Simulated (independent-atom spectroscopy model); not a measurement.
# Angle-resolved photoemission from 1.5 nm IrO₂ on MgO

Simulated: angle-resolved photoelectron peak ratio of a uniform film on a substrate, with effective attenuation lengths from TPP-2M inelastic mean free paths (nominal band gaps) corrected for elastic scattering by the single-scattering albedo, Dirac-Hartree-Slater cross sections, magic-angle geometry in the dipole approximation. Angles are from the surface normal. Film IrO₂ (10.87 g/cm³) on MgO (3.58 g/cm³), photon energy 5414.7 eV, peaks Ir 3d5/2 (film) and Mg 1s (substrate).

Attenuation lengths: 3.27 nm for the film peak in the film, 3.88 nm for the substrate peak in the film and 7.19 nm in the substrate.

The ratio is R = R∞·[1 − exp(−d/(L_f cos θ))]/exp(−d/(L_s cos θ)), with L_f and L_s the first two lengths and R∞ = 2.014 the ratio of the bulk signals, which holds the third.

```csv
emission angle (°),film/substrate ratio
0,1.09
10,1.11
20,1.17
30,1.29
40,1.50
45,1.66
50,1.88
55,2.18
```
